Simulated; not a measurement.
A relaxed structure of Ti3AlC is spoiled in several ways and relaxed again each time (noise and exchanges are one random draw each; squeezed and stretched starts keep its symmetry, which their runs cannot lower; pressure is positive under compression). These are PBEsol (plane waves to 420 eV, PAW, scalar-relativistic) values and carry that method's errors.

```cif
data_CAlTi3
_chemical_formula_sum 'Ti3 Al1 C1'
_space_group_name_H-M_alt 'Pm-3m'
_space_group_IT_number 221
_space_group_name_Hall '-P 4 2 3'
_cell_length_a 4.14068
_cell_length_b 4.14068
_cell_length_c 4.14068
_cell_angle_alpha 90.000
_cell_angle_beta 90.000
_cell_angle_gamma 90.000
loop_
_atom_site_label
_atom_site_type_symbol
_atom_site_symmetry_multiplicity
_atom_site_Wyckoff_symbol
_atom_site_fract_x
_atom_site_fract_y
_atom_site_fract_z
_atom_site_occupancy
Ti1 Ti 3 c 0.00000 0.50000 0.50000 1
Al1 Al 1 a 0.00000 0.00000 0.00000 1
C1 C 1 b 0.50000 0.50000 0.50000 1
```

```csv
change,first pressure (GPa),first V (Å³/atom),released (eV/atom),moves,outcome,final group,E − E(parent) (eV/atom)
with every coordinate shifted by Gaussian noise of σ = 0.45 Å,–,14.20,2.4,24,trapped higher,Amm2,+0.21
squeezed uniformly to 80 % of its volume,56,11.36,0.42,6,returns to the parent,Pm-3m,0.00
"deformed by the Cartesian strain tensor (xx, yy, zz, yz, xz, xy) = (-0.159, 0.097, -0.041, 0.022, 0.054, 0.042)",–,12.49,0.75,12,returns to the parent,Pm-3m,0.00
```

First-step values come from each run's starting, coarser k-mesh (6×6×6, 7×5×6). Each cell has its own k-point mesh; energy differences are given only to the digits this allows. No spin polarisation in the result. The relaxed primitive cell holds an odd number of electrons. A magnetic state may lie lower.

The relaxation started from an entry of Materials Project.
